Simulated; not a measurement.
TiCu (P4/nmm) was relaxed and computed twice (plane waves, PAW), once with PBE and once with r²SCAN.

```json
[
 {"": "cell", "run 1": "a = b = 3.1248 Å, c = 5.9176 Å, α = β = γ = 90.00°", "run 2": "a = b = 3.1011 Å, c = 5.8656 Å, α = β = γ = 90.00°"},
 {"": "ΔH_f (eV/atom)", "run 1": "-0.14", "run 2": "-0.14"}
]
```

Problem. Which run used which functional?

Solution. Run 1 is PBE, run 2 is r²SCAN.

Standing as an ambient phase not checked: TiCu, P4/nmm (Ti on 2c, Cu on 2c). All cells were relaxed under the symmetry of their starts (and spin orders); stability against distortions was not tested throughout. Rows with no word on spin ran without spin polarisation.

Potentials: the later of the program's two PAW sets.

The program is a plane-wave DFT code.

Formation energies count from the lowest solids of the elements computed at the same level, not from gases.
